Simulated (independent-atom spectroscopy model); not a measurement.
Cr₃C: microprobe k-ratios

Material: Cr₃C, density 7.289 g/cm³ (from a DFT-relaxed cell). Simulated microprobe data: single-scattering Monte Carlo (8000 tracks, Dirac elastic cross sections, Joy-Luo stopping), k-ratios against notional pure-element standards, absorption on the way out, no fluorescence or Coster-Kronig feeding. H to Be give no line. Absorption of lines under 1 keV comes from tables that are poor there, so their k-ratios are uncertain by tens of per cent; lines near an edge of the matrix are ill-defined too.

Beam 25 keV at normal incidence, take-off angle 52.5°.

| line | mass share (%) | k-ratio | k / mass fraction | escaping fraction | mean depth (nm) |
| --- | --- | --- | --- | --- | --- |
| Cr Kα | 92.9 | 0.910 | 0.98 | 0.96 | 520 |
| C Kα | 7.1 | 0.0293 | 0.41 | 0.08 | 640 |

Run: 1.1 s of CPU time on 1 thread of Intel(R) Xeon(R) Processor @ 2.60GHz (shared host), peak memory 0.87 GiB. The time includes the standards where they had not yet been cached.
